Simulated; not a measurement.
I:
Space group Cmce (No. 64); a = 7.742 Å, b = 4.636 Å, c = 9.854 Å, α = β = γ = 90.00°

```csv
atom,site,symmetry,x,y,z
I,8f,m..,0.0000,0.3444,0.3800
```
(The calculation used a cell of 4 atoms; values per cell refer to that cell.)

Relaxed at zero pressure with r²SCAN in a plane-wave PAW code.

Problem. The volume is raised by 6 % and shape and atoms relax at that volume. What pressure results, and how do the axes share the change?

Solution. -0.3 GPa; a 4.2 %, b 1.1 %, c 0.6 %; the energy rises by 3 meV/atom.

Problem. The gap sampled on the k-mesh is 1.25 eV before. And after?

Solution. 1.29 eV.

Problem. Give the new structure.

Solution. 
Space group Cmce (No. 64); a = 8.0685 Å, b = 4.6891 Å, c = 9.9090 Å, α = 90.00°, β = 90.00°, γ = 90.00°

```
atom  site  symmetry       x       y       z
----  ----  --------  ------  ------  ------
I       8f       m..  0.0000  0.3476  0.3804
```

The phase is kept; no other phase was compared at this pressure.

The cell was relaxed with r²SCAN under the symmetry of its start. A crystal of weakly bound molecules computed without a dispersion correction: the cell and the soft elastic constants depend strongly on that. Spin–orbit coupling is left out wherever it is not named.

Potentials: the later of the program's two PAW sets.
